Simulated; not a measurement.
### Question
Sc (hcp (Mg type), P6_3/mmc) is relaxed with PBEsol (plane waves, PAW). What lattice parameters of the conventional cell result?

### Answer
a = 3.277 Å, c = 5.082 Å.

Symmetry was held in the PBEsol relaxation. No spin polarisation was allowed. Axis ratios of metals converge slowly with the k-mesh, so a and c are less sure than the volume.

Potentials: the earlier of the program's two PAW sets. The files were generated under PBE; for other functionals the program regenerates the frozen cores, and for LDA and PBEsol the local potential too.
